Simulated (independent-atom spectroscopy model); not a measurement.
**X-ray reflectivity of MgF₂ / MgO**

Calculated: specular X-ray reflectivity by Parratt recursion with Névot-Croce roughness and Henke factors; no beam divergence or background; θ is the grazing angle of incidence, not 2θ. Photon energy 8047.8 eV; layers from the top.

```tsv
layer	density (g/cm³)	thickness (nm)	roughness of its top (nm)
MgF₂	2.78	2.47	0.82
MgO	3.58	substrate	0.13
```

(θ (°), log₁₀ R): (0.100, 0.00), (0.150, -0.01), (0.200, -0.01), (0.250, -0.02), (0.300, -0.79), (0.350, -1.37), (0.400, -1.77), (0.450, -2.11), (0.500, -2.42), (0.550, -2.70), (0.600, -2.98), (0.650, -3.25), (0.700, -3.53), (0.750, -3.81), (0.800, -4.10), (0.850, -4.40), (0.900, -4.68), (0.950, -4.90), (1.000, -5.01), (1.050, -5.02), (1.100, -4.99), (1.150, -4.95), (1.200, -4.93), (1.250, -4.92), (1.300, -4.92), (1.350, -4.94), (1.400, -4.96), (1.450, -5.00), (1.500, -5.05), (1.550, -5.10), (1.600, -5.16), (1.650, -5.23), (1.700, -5.30), (1.750, -5.37), (1.800, -5.45), (1.850, -5.53), (1.900, -5.61), (1.950, -5.69), (2.000, -5.77), (2.050, -5.85)

The reflectivity stays below one half from 0.3° on. Away from its ends the grid shows 1 minimum deeper than 0.02 in log₁₀ R, and log₁₀ R is -5.8 at 2.05°.
